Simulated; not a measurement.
Input file for the program:

Input:
```yaml
crystal:
  lattice:
    - [3.5434777775, 0.0, 0.0]
    - [-1.7717388888, 3.0687417731, 0.0]
    - [0.0, 0.0, 5.552075824]
  atoms:
    - { symbol: Tl, position: [0.3333333333, 0.6666666667, 0.75] }
    - { symbol: Tl, position: [0.6666666667, 0.3333333333, 0.25] }
kpoints:
  mp_grid: { grid: [13, 13, 8] }
hamiltonian:
  xc: r2scan
  pseudopotentials: { kind: paw }
scf:
  occupations: { method: gaussian, width: 0.1 }
relax:
  f_tol: 0.01
  max_steps: 60
  cell: { stress_tol: 0.008 }
output: { eigenvalues: true }
```

Output (shortened):

```
Pseudopotential: Tl, paw, valence charge 13
Functional definition: r2SCAN
Crystal: 2 atoms, lattice volume = 60.373 Å³
Basis set: ecut = 500 eV, 1509 PW (Γ), exchange–correlation on 108×108×180 points (64 copies of the dense FFT grid, shifted against one another)
Bands: 17, of which v1, the nominal top of the filled ones, is band 13 counted from 1 (12 counted from 0)
Symmetry: 24 space group operations
Space group: P63/mmc (ITA 194), of the structure as read, at distance tolerance 3.9e-5 Å
k-points: 105 of 1352
SCF iter   1: F=—  HF=-22917.179213 eV  |F-HF|=—  |Δ(HF+E_count)|=         —  Δρ=8.00e-3  dr2=3.38e-2  dr2_τ=1.18e-2  ethr=1.77e-3  ⟨swp⟩=6.0  Hψ=9293  notcnv=0
preconditioner: auto → Kerker (q_TF=auto, 2.371 Å⁻¹)
SCF iter   2: F=—  HF=-22917.169630 eV  |F-HF|=—  |Δ(HF+E_count)|=   9.58e-3  Δρ=3.26e-3  dr2=6.52e-3  dr2_τ=5.14e-4  ethr=1.30e-4  ⟨swp⟩=2.7  Hψ=4098  notcnv=0  defer=3
SCF iter   3: F=—  HF=-22917.168046 eV  |F-HF|=—  |Δ(HF+E_count)|=   1.58e-3  Δρ=5.32e-4  dr2=2.61e-4  dr2_τ=5.12e-6  ethr=2.51e-5  ⟨swp⟩=2.0  Hψ=2976  notcnv=0  defer=3
SCF iter   4: F=—  HF=-22917.168254 eV  |F-HF|=—  |Δ(HF+E_count)|=   2.08e-4  Δρ=1.95e-4  dr2=2.91e-5  dr2_τ=2.32e-7  ethr=1.00e-6  ⟨swp⟩=2.0  Hψ=3110  notcnv=0  defer=3
SCF iter   5: F=—  HF=-22917.168281 eV  |F-HF|=—  |Δ(HF+E_count)|=   2.68e-5  Δρ=4.16e-5  dr2=9.22e-7  dr2_τ=6.51e-8  ethr=1.12e-7  ⟨swp⟩=3.0  Hψ=3159  notcnv=0  defer=3
SCF iter   6: F=—  HF=-22917.168282 eV  |F-HF|=—  |Δ(HF+E_count)|=   1.29e-6  Δρ=1.55e-5  dr2=2.22e-7  dr2_τ=3.94e-9  ethr=3.85e-10  ⟨swp⟩=6.5  Hψ=8409  notcnv=0
SCF iter   7: F=-22917.168282 eV  HF=-22917.168282 eV  |F-HF|=9.47e-9  |Δ(HF+E_count)|=   2.01e-7  Δρ=4.32e-6  dr2=1.71e-8  dr2_τ=3.36e-10  ethr=3.85e-10  ⟨swp⟩=5.1  Hψ=8083  notcnv=0
SCF 1 converged in 7 iterations: F = -22917.168282 eV  dr2 = 1.71e-8
relax step   1: F+E_penalty+E_count = -22917.16828243 eV  Δ(F+E_penalty+E_count) = +0.000e0 eV  max|allowed force component| = 2.255e-17 eV/Å  Δτ_max = 0.0000 Å  P = -0.095 GPa  Ω = 60.373 Å³  (7 SCF iters, dr2 threshold 1.00e-7 eV, accepted)
Crystal: 2 atoms, lattice volume = 60.232 Å³
iter 1 solved again at ethr=4.54e-8 eV; its pass at ethr=3.10e-3 eV (dr2=1.18e-5 eV) is discarded
SCF iter   1: F=—  HF=-22917.168048 eV  |F-HF|=—  |Δ(HF+E_count)|=         —  Δρ=6.82e-5  dr2=4.04e-6  dr2_τ=1.19e-4  ethr=4.54e-8  ⟨swp⟩=3.0  Hψ=11479  notcnv=0
preconditioner: auto → Kerker (q_TF=auto, 2.372 Å⁻¹)
SCF iter   2: F=—  HF=-22917.168408 eV  |F-HF|=—  |Δ(HF+E_count)|=   3.60e-4  Δρ=3.05e-5  dr2=3.18e-7  dr2_τ=6.20e-8  ethr=1.55e-8  ⟨swp⟩=2.1  Hψ=3171  notcnv=0
SCF iter   3: F=—  HF=-22917.168409 eV  |F-HF|=—  |Δ(HF+E_count)|=   3.18e-7  Δρ=2.11e-5  dr2=1.65e-7  dr2_τ=6.33e-9  ethr=2.03e-10  ⟨swp⟩=5.4  Hψ=8361  notcnv=0
SCF iter   4: F=-22917.168409 eV  HF=-22917.168409 eV  |F-HF|=3.22e-9  |Δ(HF+E_count)|=   1.53e-7  Δρ=2.76e-6  dr2=2.84e-9  dr2_τ=2.41e-10  ethr=2.03e-10  ⟨swp⟩=3.0  Hψ=7115  notcnv=0
SCF 2 converged in 4 iterations: F = -22917.168409 eV  dr2 = 2.84e-9
relax step   2: F+E_penalty+E_count = -22917.16840888 eV  Δ(F+E_penalty+E_count) = -1.264e-4 eV  max|allowed force component| = 5.320e-17 eV/Å  Δτ_max = 0.0000 Å  P = -0.024 GPa  Ω = 60.232 Å³  energy of the carried Pulay correction = +4.324e-6 eV  (4 SCF …
Crystal: 2 atoms, lattice volume = 59.990 Å³
iter 1 solved again at ethr=3.28e-7 eV; its pass at ethr=3.10e-3 eV (dr2=8.53e-5 eV) is discarded
SCF iter   1: F=—  HF=-22917.165219 eV  |F-HF|=—  |Δ(HF+E_count)|=         —  Δρ=2.86e-4  dr2=8.02e-5  dr2_τ=1.29e-3  ethr=3.28e-7  ⟨swp⟩=2.4  Hψ=11943  notcnv=0
preconditioner: auto → Kerker (q_TF=auto, 2.373 Å⁻¹)
SCF iter   2: F=—  HF=-22917.168672 eV  |F-HF|=—  |Δ(HF+E_count)|=   3.45e-3  Δρ=9.30e-5  dr2=2.25e-6  dr2_τ=2.62e-7  ethr=3.09e-7  ⟨swp⟩=2.1  Hψ=3167  notcnv=0
SCF iter   3: F=—  HF=-22917.168678 eV  |F-HF|=—  |Δ(HF+E_count)|=   6.37e-6  Δρ=5.91e-5  dr2=1.09e-6  dr2_τ=7.17e-8  ethr=8.66e-9  ⟨swp⟩=2.7  Hψ=2829  notcnv=0
SCF iter   4: F=—  HF=-22917.168680 eV  |F-HF|=—  |Δ(HF+E_count)|=   1.85e-6  Δρ=1.11e-5  dr2=6.02e-8  dr2_τ=2.41e-9  ethr=4.19e-9  ⟨swp⟩=2.0  Hψ=3155  notcnv=0
SCF iter   5: F=—  HF=-22917.168680 eV  |F-HF|=—  |Δ(HF+E_count)|=   4.34e-8  Δρ=4.94e-6  dr2=2.46e-8  dr2_τ=1.55e-10  ethr=6.17e-11  ⟨swp⟩=5.1  Hψ=7698  notcnv=0
SCF iter   6: F=-22917.168680 eV  HF=-22917.168680 eV  |F-HF|=1.03e-9  |Δ(HF+E_count)|=   2.64e-9  Δρ=3.34e-6  dr2=1.03e-8  dr2_τ=6.18e-11  ethr=6.17e-11  ⟨swp⟩=3.8  Hψ=5106  notcnv=0
SCF 3 converged in 6 iterations: F = -22917.168680 eV  dr2 = 1.03e-8
relax step   3: F+E_penalty+E_count = -22917.16868020 eV  Δ(F+E_penalty+E_count) = -2.713e-4 eV  max|allowed force component| = 4.048e-17 eV/Å  Δτ_max = 0.0000 Å  P = +0.085 GPa  Ω = 59.990 Å³  energy of the carried Pulay correction = +1.208e-5 eV  (6 SCF …
Crystal: 2 atoms, lattice volume = 60.045 Å³
iter 1 solved again at ethr=9.79e-8 eV; its pass at ethr=3.10e-3 eV (dr2=2.55e-5 eV) is discarded
SCF iter   1: F=—  HF=-22917.168285 eV  |F-HF|=—  |Δ(HF+E_count)|=         —  Δρ=1.32e-4  dr2=1.77e-5  dr2_τ=1.76e-4  ethr=9.79e-8  ⟨swp⟩=3.2  Hψ=11755  notcnv=0
preconditioner: auto → Kerker (q_TF=auto, 2.373 Å⁻¹)
SCF iter   2: F=—  HF=-22917.168725 eV  |F-HF|=—  |Δ(HF+E_count)|=   4.39e-4  Δρ=3.67e-5  dr2=4.77e-7  dr2_τ=4.85e-8  ethr=6.80e-8  ⟨swp⟩=2.1  Hψ=3166  notcnv=0
SCF iter   3: F=—  HF=-22917.168726 eV  |F-HF|=—  |Δ(HF+E_count)|=   9.45e-7  Δρ=2.22e-5  dr2=2.58e-7  dr2_τ=1.04e-8  ethr=1.70e-10  ⟨swp⟩=6.5  Hψ=8620  notcnv=0
SCF iter   4: F=-22917.168726 eV  HF=-22917.168726 eV  |F-HF|=1.33e-8  |Δ(HF+E_count)|=   3.48e-7  Δρ=6.90e-6  dr2=3.45e-8  dr2_τ=3.14e-10  ethr=1.70e-10  ⟨swp⟩=3.0  Hψ=7476  notcnv=0
SCF 4 converged in 4 iterations: F = -22917.168726 eV  dr2 = 3.45e-8
relax step   4: F+E_penalty+E_count = -22917.16872602 eV  Δ(F+E_penalty+E_count) = -4.581e-5 eV  max|allowed force component| = 3.354e-17 eV/Å  Δτ_max = 0.0000 Å  P = +0.047 GPa  Ω = 60.045 Å³  energy of the carried Pulay correction = +1.065e-5 eV  (4 SCF …
Crystal: 2 atoms, lattice volume = 60.136 Å³
iter 1 solved again at ethr=1.29e-8 eV; its pass at ethr=3.10e-3 eV (dr2=3.36e-6 eV) is discarded
SCF iter   1: F=—  HF=-22917.168608 eV  |F-HF|=—  |Δ(HF+E_count)|=         —  Δρ=4.12e-5  dr2=1.45e-6  dr2_τ=4.28e-5  ethr=1.29e-8  ⟨swp⟩=3.0  Hψ=11447  notcnv=0
preconditioner: auto → Kerker (q_TF=auto, 2.372 Å⁻¹)
SCF iter   2: F=—  HF=-22917.168740 eV  |F-HF|=—  |Δ(HF+E_count)|=   1.31e-4  Δρ=1.91e-5  dr2=1.08e-7  dr2_τ=2.71e-8  ethr=5.57e-9  ⟨swp⟩=2.1  Hψ=3169  notcnv=0
SCF iter   3: F=—  HF=-22917.168740 eV  |F-HF|=—  |Δ(HF+E_count)|=   1.12e-7  Δρ=1.28e-5  dr2=5.36e-8  dr2_τ=2.24e-9  ethr=4.14e-10  ⟨swp⟩=2.0  Hψ=2096  notcnv=0
SCF iter   4: F=-22917.168740 eV  HF=-22917.168740 eV  |F-HF|=1.03e-9  |Δ(HF+E_count)|=   5.03e-8  Δρ=1.81e-6  dr2=1.33e-9  dr2_τ=6.99e-11  ethr=2.89e-11  ⟨swp⟩=2.9  Hψ=7010  notcnv=0
SCF 5 converged in 4 iterations: F = -22917.168740 eV  dr2 = 1.33e-9
relax step   5: F+E_penalty+E_count = -22917.16873974 eV  Δ(F+E_penalty+E_count) = -1.373e-5 eV  max|allowed force component| = 1.619e-17 eV/Å  Δτ_max = 0.0000 Å  P = +0.001 GPa  Ω = 60.136 Å³  energy of the carried Pulay correction = +7.894e-6 eV  (4 SCF …
Crystal: 2 atoms, lattice volume = 60.136 Å³
iter 1 solved again at ethr=4.67e-8 eV; its pass at ethr=3.10e-3 eV (dr2=1.21e-5 eV) is discarded
SCF iter   1: F=—  HF=-22917.168735 eV  |F-HF|=—  |Δ(HF+E_count)|=         —  Δρ=1.21e-5  dr2=3.54e-9  dr2_τ=1.69e-8  ethr=4.67e-8  ⟨swp⟩=3.0  Hψ=14303  notcnv=0
preconditioner: auto → Kerker (q_TF=auto, 2.372 Å⁻¹)
SCF iter   2: F=—  HF=-22917.168734 eV  |F-HF|=—  |Δ(HF+E_count)|=   8.48e-7  Δρ=6.17e-6  dr2=1.04e-9  dr2_τ=7.63e-9  ethr=1.36e-11  ⟨swp⟩=2.2  Hψ=3178  notcnv=0
SCF iter   3: F=—  HF=-22917.168735 eV  |F-HF|=—  |Δ(HF+E_count)|=   3.85e-7  Δρ=2.56e-7  dr2=2.84e-11  dr2_τ=5.02e-12  ethr=4.00e-12  ⟨swp⟩=2.0  Hψ=3160  notcnv=0
SCF iter   4: F=—  HF=-22917.168735 eV  |F-HF|=—  |Δ(HF+E_count)|=  2.33e-10  Δρ=9.38e-8  dr2=5.28e-12  dr2_τ=2.30e-13  ethr=1.09e-13 (applied; sched 1.00e-12)  ⟨swp⟩=2.0  Hψ=3140  notcnv=0
SCF iter   5: F=-22917.168735 eV  HF=-22917.168735 eV  |F-HF|=1.82e-11  |Δ(HF+E_count)|=  1.09e-11  Δρ=1.64e-8  dr2=2.04e-13  dr2_τ=8.63e-15  ethr=1.00e-12  ⟨swp⟩=2.9  Hψ=7071  notcnv=0
SCF 6 converged in 5 iterations: F = -22917.168735 eV  dr2 = 2.04e-13
relax step   6: F+E_penalty+E_count = -22917.16873460 eV  Δ(F+E_penalty+E_count) = +5.140e-6 eV  max|allowed force component| = 1.619e-17 eV/Å  Δτ_max = 0.0000 Å  P = +0.000 GPa  Ω = 60.136 Å³  stress off target by 1.49e-3 GPa  SCF on the basis re-selected at …
basis re-selected at this cell: Δ(F+E_penalty+E_count) = +5.140e-6 eV, ΔP =  0.000 GPa vs the last step
the relaxation is at rest under the 24 symmetry operations that the run kept from its start: a minimum is not shown …
SCF converged after 5 iterations
Stability not checked: this state was not tested for a lower state beside it, because too few of the mixer's solves of this state at the end of the SCF gave a …
Free energy (F): -22917.168735 eV
Harris-Foulkes:  -22917.168735 eV  (|F-HF|=1.82e-11)
Internal energy: -22917.164482 eV  (E = F + TS)
E sigma→0 (E₀):  -22917.166608 eV
Entropy (-TS):   -0.004252 eV (-2.126 meV/atom)
Fermi energy:    9.747708 eV
--- Per-component energies (eV) ---
  E_band       = -14.723659
  E_kinetic    = 668.390753
  E_local      = -1813.858121  (includes V_loc(G=0)·N_el)
  E_nonlocal   = 634.600697
  E_hartree    = 671.985129
  E_xc         = -437.042148
  E_vxc        = -313.172964  (∫ρ·V_xc dr)
  E_paw        = -20383.305925  (= ΣΔE_a)
  E_vpaw       = -558.788133  (= ΣTr[D̂ρ^β])
  E_aug_tail   = 0.000035  (compensation charges beyond the density's cutoff)
  E_vtau       = 24.133823  (kinetic-family band-sum trace: ∫τ·v_τ [+ j·A + Jᵃ·Aᵃ] dr)
  E_ewald      = -2260.014423
  E_core_change = 2.079522  (= ΣΔE_core)
  E_smearing   = -0.004252  (= −TS)
  E_closure    =  0.000000  (closes the sum)
  Σ components = -22917.168735   (vs F -22917.168735, Δ=0.00e0)
  [band-id]    e_kinetic+e_local+e_nonlocal+2·e_hartree+e_vxc+e_vpaw+e_augmentation_tail+e_vtau = -14.723654   (vs E_band -14.723659, Δ=5.24e-6)
--- Forces (eV/Å), atoms counted from 1 ---
  atom   1  Tl     0.00000000     0.00000000     0.00000000
  atom   2  Tl     0.00000000     0.00000000     0.00000000
  max |Σ_I F_I| component: 4.63e-18 eV/Å
--- Stress (GPa, compression-positive) ---
        0.001346       0.000000       0.000000
        0.000000       0.001346       0.000000
        0.000000       0.000000      -0.001494
  P = ⅓ Tr σ = 0.0004 GPa (0.004 kbar)
--- Band table (eV; the first three rows and the last of 105) ---
  k-point 0: bands = ["-2.6295", "-2.4407", "-2.4319", "-2.4319", "-2.3838", "-2.3838", "-2.3324", "-2.3324", "-2.0162", "-2.0162", "-0.4320", "4.3428", "7.0027", "17.4719", "17.4719", "19.5357", "19.5357"]
  k-point 1: bands = ["-2.6199", "-2.4482", "-2.4482", "-2.4429", "-2.3923", "-2.3923", "-2.3022", "-2.3022", "-2.0215", "-2.0215", "-0.3463", "3.7585", "7.7589", "17.5410", "17.5410", "19.4545", "19.4545"]
  k-point 2: bands = ["-2.5929", "-2.4684", "-2.4684", "-2.4532", "-2.4143", "-2.4143", "-2.2423", "-2.2423", "-2.0389", "-2.0389", "-0.0849", "2.7521", "9.2795", "17.3973", "17.7422", "17.7422", "19.2182"]
  k-point 104: bands = ["-2.5831", "-2.5831", "-2.3741", "-2.3741", "-2.2931", "-2.2931", "-2.2164", "-2.2164", "-2.0018", "-2.0018", "5.1645", "5.1645", "8.7665", "8.7665", "10.2490", "10.2490", "17.2233"]
--- Relaxed structure (5 steps of the walk, 5 accepted, 1 SCFs on fresh bases) ---
  F+E_penalty+E_count = -22917.16873460 eV   max|allowed force component| = 1.619e-17 eV/Å   (the final SCF, on the basis selected at the relaxed cell)
  cell:  # Å, volume = 60.1357 Å³
    - [3.5221283459302666, 2.869357693591595e-11, 0.0]
    - [-1.7610641729899827, 3.05025262295053, -1.2209881842789974e-19]
    - [0.0, -2.2090548767656162e-19, 5.597465484806047]
  atoms:
    - { symbol: Tl, position: [0.33333333333333337, 0.6666666666666666, 0.7500000000000001] }
    - { symbol: Tl, position: [0.6666666666666667, 0.33333333333333337, 0.25000000000000006] }
```

Cost: very roughly 90 core-seconds on shared cores.

Space group P6_3/mmc (hcp (Mg type)). The cell was relaxed with r²SCAN under the symmetry of its start. Spin–orbit coupling is left out wherever it is not named.

Potentials: the later of the program's two PAW sets.

The program is a plane-wave DFT code.
